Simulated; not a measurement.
YbMg (CsCl-type structure)

Computed with an electronic-structure code (plane waves, PAW, 500 eV cutoff): r²SCAN, scalar-relativistic, no spin polarisation, 10×10×10 k-mesh, Gaussian smearing of 0.05 eV; PAW files: the program's generated set soft_2.

```
Yb Mg
1.0
     3.85985    0.00000    0.00000
     0.00000    3.85985    0.00000
     0.00000    0.00000    3.85985
Yb Mg
1 1
Direct
  0.00000 0.00000 0.00000
  0.50000 0.50000 0.50000
```

The cell came from substitution into a structure type; no database entry of this phase was matched, which doesn't show that none exists.

The cell above was scaled in volume, its shape and atoms being fixed by the lattice's symmetry. Energies are counted from the cell above.

```
V (Å³/atom)  ΔE (meV/atom)  P from the stress (GPa)
     27.603           4.72                     1.34
     28.178           1.15                     0.64
     28.753           0.00                     0.00
     29.328           1.05                    -0.58
     29.903           4.09                    -1.12
     30.766          12.04                    -1.83
```

Problem. Do the energies and the pressures agree? Compare −ΔE/ΔV between neighbouring points (1 meV/Å³ = 0.1602 GPa) with the mean of their pressures.

Solution. 
```csv
interval (Å³/atom),−ΔE/ΔV (GPa),mean P (GPa)
27.60 to 28.18,1.0,1.0
28.18 to 28.75,0.3,0.3
28.75 to 29.33,-0.3,-0.3
29.33 to 29.90,-0.8,-0.9
29.90 to 30.77,-1.5,-1.5
```
They differ by 0.01 GPa at most.

Problem. What do the two routes give for V0, B0 and B0′?

Solution. A third-order Birch–Murnaghan fit of the energies: V0 = 28.76 Å³/atom, B0 = 31 GPa, B0′ = 3.7. A polynomial of P in ln V, with B = −dP/d ln V at P = 0: V0 = 28.75 Å³/atom, B0 = 31 GPa, B0′ = 3.5.

B0·V0 = 30.6 GPa × 28.76 Å³ = 5.49 eV/atom sets the scale: near the minimum ΔE ≈ ½ B0 V0 x², with x = V/V0 − 1, and a pressure of 0.3 GPa squeezes the volume by about 1 %. At the ends of the curve: x = −4.0 % predicts 4.4 meV/atom and the run gives 4.7; x = +7.0 % predicts 13.4 meV/atom and the run gives 12.0. The curve is steeper than the parabola on the compressed side and flatter on the expanded side: the bulk modulus rises with pressure.

Without a U the 4f levels of Yb lie too near the Fermi level, so their share of the states there, and what hangs on it, is overstated. These numbers lack spin–orbit coupling. Spin polarisation wasn't allowed in this run, so with an open shell this may not be the ground state. The run is a metal.

Run times: 6 of the runs behind this (r2SCAN single point; inputs of 2 atoms) took 6.8 to 23 s of wall time each (median 7.4 s), on 2 threads of Arm Neoverse V1. Launch command: `dft run input.yaml --threads 2 --pin off --max-ram 2662MiB --backend cpu --events-out ev --progress --plain --runs-dir out`. The hosts were shared, and the program was a development build.
